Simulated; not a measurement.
Input deck for the program, then the block of the output on the nuclei.

The cell is a COD entry, ions relaxed with PBE at fixed cell.

```yaml
crystal:
  lattice:
    - [11.354, 0.0, 0.0]
    - [0.0, 3.9911, 0.0]
    - [0.0, 0.0, 11.188]
  atoms:
    - { symbol: Bi, position: [0.4867717999, 0.25, 0.325141784] }
    - { symbol: Bi, position: [0.0132282001, 0.75, 0.825141784] }
    - { symbol: Bi, position: [0.9867717999, 0.25, 0.174858216] }
    - { symbol: Bi, position: [0.5132282001, 0.75, 0.674858216] }
    - { symbol: Bi, position: [0.3388136747, 0.75, 0.0321544225] }
    - { symbol: Bi, position: [0.1611863253, 0.25, 0.5321544225] }
    - { symbol: Bi, position: [0.8388136747, 0.75, 0.4678455775] }
    - { symbol: Bi, position: [0.6611863253, 0.25, 0.9678455775] }
    - { symbol: S, position: [0.2845655825, 0.25, 0.1923495128] }
    - { symbol: S, position: [0.2154344175, 0.75, 0.6923495128] }
    - { symbol: S, position: [0.7845655825, 0.25, 0.3076504872] }
    - { symbol: S, position: [0.7154344175, 0.75, 0.8076504872] }
    - { symbol: S, position: [0.5497041869, 0.75, 0.1292867271] }
    - { symbol: S, position: [0.9502958131, 0.25, 0.6292867271] }
    - { symbol: S, position: [0.0497041869, 0.75, 0.3707132729] }
    - { symbol: S, position: [0.4502958131, 0.25, 0.8707132729] }
    - { symbol: S, position: [0.3778669699, 0.75, 0.4438464837] }
    - { symbol: S, position: [0.1221330301, 0.25, 0.9438464837] }
    - { symbol: S, position: [0.8778669699, 0.75, 0.0561535163] }
    - { symbol: S, position: [0.6221330301, 0.25, 0.5561535163] }
kpoints:
  mp_grid: { grid: [3, 7, 3] }
scf:
  occupations: { method: fermi_dirac, width: 0.02 }
hamiltonian:
  xc: r2scan
  pseudopotentials: { kind: paw }
output:
  forces: true
  stress: true
  populations: true
  efg:
    quadrupole_moments_barn: { Bi: -0.516, S: -0.0694 }
    contact_densities: true
  write_density: true
  write_potential: true
  elf: true
  volumetric_format: npy
```

```sh
dft run input.yaml --threads 2 --pin off --max-ram 5120MiB --backend cpu --events-out ev --progress --plain --runs-dir out
```

Of the output, the block on the nuclei alone is shown; the set-up, the SCF iterations, energies, forces and stress are cut. One atom of each set with nearly equal values is shown.

```
--- PAW observables at the nuclei: V_zz in 10²¹ V/m², potentials from the cell's mean, atoms counted from 1 ---
  atom   1  Bi V_zz =    +8.869731   η = 0.9646   by run symmetry: allowed   C_q = -110.6661 MHz
            electrostatic potential = -17827.614428 V   contact ρ = 17899160.854129 e/Å³
  atom   5  Bi V_zz =   -22.132099   η = 0.0825   by run symmetry: allowed   C_q = +276.1383 MHz
            electrostatic potential = -17827.627048 V   contact ρ = 17899130.771291 e/Å³
  atom   9  S  V_zz =    -2.822102   η = 0.1958   by run symmetry: allowed   C_q = +4.7357 MHz
            electrostatic potential = -1635.405607 V   contact ρ = 19741.252881 e/Å³
  atom  13  S  V_zz =    +4.605912   η = 0.8478   by run symmetry: allowed   C_q = -7.7291 MHz
            electrostatic potential = -1635.378423 V   contact ρ = 19740.539395 e/Å³
  atom  17  S  V_zz =    -8.947608   η = 0.1762   by run symmetry: allowed   C_q = +15.0148 MHz
            electrostatic potential = -1635.520550 V   contact ρ = 19740.717200 e/Å³
```

Hardware: 2 threads of Arm Neoverse V1 (aarch64; 8 cores open to the job, memory cap 5.0 GiB, no GPU), a shared host with a load of 0.3 a core. Wall time 1.8 min, CPU time 3.5 min, peak memory 2.4 GiB.

Spin–orbit coupling is left out, which by the program's warning shifts gradients at and beside heavy atoms such as Bi by some per cent, and by up to a factor of two.
